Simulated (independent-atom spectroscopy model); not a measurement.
## X-ray fluorescence of Na₂WO₄

Material: Na₂WO₄, density 5.131 g/cm³ (from a cell in the Crystallography Open Database). Calculated with the Sherman equation for a thick sample under monochromatic light: primary fluorescence only, ideal detector. Only a fixed set of main lines is modelled (Kα, Kβ; from Sc Lℓ, Lη, Lα, Lβ1-4,6,15, Lγ1-3; from Gd Mα and Mβ, which are rough), and Siegbahn partners within 80 eV are merged at their weighted mean. Lines under 1 keV or 0.3 % are left out.

Conditions: 30 keV photons, incidence 30°, take-off 60° from the surface.

| energy (keV) | assignment | relative intensity | depth (μm) |
| --- | --- | --- | --- |
| 1.773 | W Mα1,2 | 1.7 | 1.3 |
| 1.834 | W Mβ | 0.47 | 1.0 |
| 7.387 | W Lℓ | 3.6 | 10 |
| 8.391 | W Lα1,2 | 100.0 | 13 |
| 8.724 | W Lη | 2.0 | 15 |
| 9.525 | W Lβ4 | 16.6 | 17 |
| 9.612 | W Lβ6 | 1.5 | 18 |
| 9.672 | W Lβ1 | 92.0 | 18 |
| 9.819 | W Lβ3 | 22.0 | 18 |
| 9.960 | W Lβ2,15 | 24.7 | 19 |
| 11.285 | W Lγ1 | 11.7 | 12 |
| 11.646 | W Lγ2,3 | 5.5 | 10 |

The depth is the 1/e sampling depth of each line in this geometry.

No peak is listed for Na, O: its lines are not excited, lie outside the range or fall under the cut.
